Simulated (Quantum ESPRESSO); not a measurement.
Rb(BH)$_{6}$ (Fm-3) under strain

```
CELL_PARAMETERS angstrom
      0.00000     5.43985     5.43985
      5.43985     0.00000     5.43985
      5.43985     5.43985     0.00000
ATOMIC_POSITIONS crystal
  Rb 0.75000 0.75000 0.75000
  Rb 0.25000 0.25000 0.25000
  B  0.21383 0.05086 0.78617
  B  0.78617 0.94914 0.21383
  B  0.05086 0.21383 0.94914
  B  0.94914 0.78617 0.05086
  B  0.78617 0.21383 0.05086
  B  0.21383 0.78617 0.94914
  B  0.94914 0.05086 0.21383
  B  0.05086 0.94914 0.78617
  B  0.05086 0.78617 0.21383
  B  0.94914 0.21383 0.78617
  B  0.21383 0.94914 0.05086
  B  0.78617 0.05086 0.94914
  H  0.08848 0.36561 0.91152
  H  0.91152 0.63439 0.08848
  H  0.36561 0.08848 0.63439
  H  0.63439 0.91152 0.36561
  H  0.91152 0.08848 0.36561
  H  0.08848 0.91152 0.63439
  H  0.63439 0.36561 0.08848
  H  0.36561 0.63439 0.91152
  H  0.36561 0.91152 0.08848
  H  0.63439 0.08848 0.91152
  H  0.08848 0.63439 0.36561
  H  0.91152 0.36561 0.63439
```
The cell was made here from a computed Materials Project entry: atoms relaxed in the unchanged cell (PBE without dispersion, pw.x of a modified build of Quantum ESPRESSO, symmetry kept). The parent is Rb(BH)6 in Fm-3; whether this form has been observed was not checked. Stability against distortions was not tested.

The last row's change in full: strained by +2 % along the cube axis and by -1 % across it, atoms relaxed (PBE, pw.x of Quantum ESPRESSO); the other rows go along the same path.

Method: field gradients by PBE PAW (JTH datasets; density from pw.x of Quantum ESPRESSO, gradients reconstructed from it by a script), 30 Ha, k-mesh 4×4×4 through Γ. Values are those of the named site's first atom. Cores are frozen. Against all-electron runs on small test molecules, this scheme's |Vzz| missed by +19 % on B, −3 to +1 % on H. Rb had no test against all-electron runs.

Unchanged cell: Vzz B1 (a.u.) = -0.094.

**Question.** How do these values move along the path (axial strain (%): -2, +2)?

**Answer.** 
```json
[
 {"axial strain (%)": "-2", "Vzz B1 (a.u.)": "-0.091"},
 {"axial strain (%)": "0", "Vzz B1 (a.u.)": "-0.094"},
 {"axial strain (%)": "+2", "Vzz B1 (a.u.)": "-0.098"}
]
```
